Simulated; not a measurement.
**KNa₂AlH₆ — electrostatic potentials at the Na nuclei**

Cell: a computed structure from the Materials Project (it need not be an observed phase).

```cif
data_KNa2AlH6
_symmetry_space_group_name_H-M 'P2_1'
_symmetry_Int_Tables_number 4
_cell_length_a 5.5845
_cell_length_b 5.6634
_cell_length_c 7.9876
_cell_angle_alpha 90.000
_cell_angle_beta 90.061
_cell_angle_gamma 90.000
loop_
_atom_site_label
_atom_site_type_symbol
_atom_site_symmetry_multiplicity
_atom_site_Wyckoff_symbol
_atom_site_fract_x
_atom_site_fract_y
_atom_site_fract_z
K K 2 a 0.7590 0.9811 0.4995
Na3 Na 2 a 0.7501 0.0390 0.9998
Na5 Na 2 a 0.7471 0.5023 0.7590
Al Al 2 a 0.7605 0.4995 0.2333
H9 H 2 a 0.7099 0.5098 0.4570
H11 H 2 a 0.8297 0.4714 0.0214
H13 H 2 a 0.4976 0.8184 0.7984
H15 H 2 a 0.9908 0.1871 0.7398
H17 H 2 a 0.5781 0.7527 0.1996
H19 H 2 a 0.9405 0.2489 0.2692
```

One atom of each set is listed.

All values are calculated (DFT, r2SCAN, plane waves and PAW, scalar-relativistic, 500 eV cutoff, Γ-centred 5×5×4 k-points, Fermi–Dirac smearing 0.02 eV), not measured.

The potential at a nucleus is that of all electrons and the other nuclei. A higher potential binds the core electrons more strongly, so differences between sites of one element are the initial-state part of core-level shifts.

Problem. Rank the Na sites by the potential at the nucleus, lowest first, and give each against the lowest.
A. Na3: 8 H at 2.38–2.71 Å
B. Na5: 6 H at 2.15–2.42 Å

Solution. B (0.00 V), A (0.46 V).

The run behind this (20 atoms in its input) took 2.1 min of wall time on one thread of Arm Neoverse V1. The command was `dft run input.yaml --threads 1 --pin off --max-ram 2560MiB --backend cpu --events-out ev --progress --plain --runs-dir out`. The host was shared, so the time is rough. The program was a development build.
